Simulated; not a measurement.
CuAs and its competing phases

Theory: DFT PBE, scalar-relativistic, plane waves, PAW. Settings: cutoff 420 eV, Γ-centred meshes spaced at most about 0.3 Å⁻¹, and about 0.25 Å⁻¹ or finer for metals (2π included), Gaussian smearing. No spin polarisation.

Energies over the elements count from the elements' standard structures at the same level, with no fitted energy shifts.

Temperature and zero-point effects are left out. The reference form of As is held partly by dispersion forces, which this level lacks.

The competitors are the elements and 7 reference phases of this chemical system (from databases or known types: Cu2As, Cu2As3, Cu3As, Cu3As4, Cu5As2, CuAs, CuAs2), relaxed at the same level; other known phases may be missing.

The candidate was reached from: CuAs type. The sheet is periodic along a and b; c holds vacuum.

```xyz
4
Lattice="4.1084 0.0000 0.0000 0.0000 4.1084 0.0000 0.0000 0.0000 32.1589" Properties=species:S:1:pos:R:3 pbc="T T F"
Cu    0.0000    0.0000    9.5000
Cu    2.0542    2.0542    9.5000
As    2.0542    0.0000    8.2847
As    0.0000    2.0542   10.7153
```

Problem. Where does it stand against these competitors?

Solution. Not stable. Its formation energy is 0.356 eV/atom. The lowest competing mixture at this composition is this:

```csv
phase,space group,source,share of atoms,ΔE_f (eV/atom)
Cu,-,element,0.5000,-0.0001
As,-,element,0.5000,-0.0005
```

The lowest database cells of Cu (-0.0001) and As (-0.0005) lie slightly below the reference, hence the non-zero entries.

The mixture lies at 0.000 eV/atom, and the candidate lies 0.36 eV/atom above it. The rivals are bulk phases, so the margin includes the cost of making a free sheet.
